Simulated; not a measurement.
CdTe (wurtzite, P6_3mc), PBE in a plane-wave PAW code. The conduction-band minimum lies at Γ, with 1 equivalent valley. Second derivatives d²E/dk² of the lowest band at one valley (eV·Å²), along Cartesian directions:

```
direction  d²E/dk²
---------  -------
[100]        132.1
[010]        132.1
[001]        141.3
[110]        132.1
[101]        136.8
[011]        136.8
```

Find the principal effective masses, the density-of-states mass and the conductivity mass.

Off-diagonal terms follow from H_xy = H[110] − (H_xx + H_yy)/2, and m*/mₑ = 7.620 eV·Å² over each eigenvalue: 0.054, 0.058, 0.058. One valley's DOS mass (m₁m₂m₃)^(1/3) = 0.056, conductivity mass 3/(Σ 1/mᵢ) = 0.056 mₑ.

What effective density of states Nc follows at 300 K for parabolic valleys?

Nc = 2.509e19 × 1 × (0.056)^(3/2) ≈ 3.3e17 cm⁻³.

The first step of the workflow began from a Materials Project structure, measured or hypothetical; the Crystallography Open Database copy checked does not list it. It is not the phase usual at ambient conditions (space group No. 216). Symmetry was held in the PBE relaxation; its stability against distortions is not shown here. Spin–orbit coupling is left out wherever it is not named.

Potentials: the later of the program's two PAW sets.

Edges and masses are those of Kohn–Sham bands, whose gap is no quasiparticle gap.
